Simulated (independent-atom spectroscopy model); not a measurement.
Microprobe k-ratios of HfS₃

Material: HfS₃, density 5.432 g/cm³ (from a DFT-relaxed cell). k-ratios are calculated against notional pure-element standards by Monte Carlo with 8000 tracks; absorption is included, secondary fluorescence is not, and H to Be give no line.

Beam 5 keV at normal incidence, take-off angle 52.5°.

```
 line  mass share (%)  k-ratio  k / mass fraction  escaping fraction  mean depth (nm)
Hf Mα            65.0    0.529               0.81               0.97               51
 S Kα            35.0    0.451               1.29               0.94               43
```

Run: 0.18 s of CPU time on 1 thread of Intel(R) Xeon(R) Processor @ 2.60GHz (shared host), peak memory 0.87 GiB. The time includes the standards where they had not yet been cached.
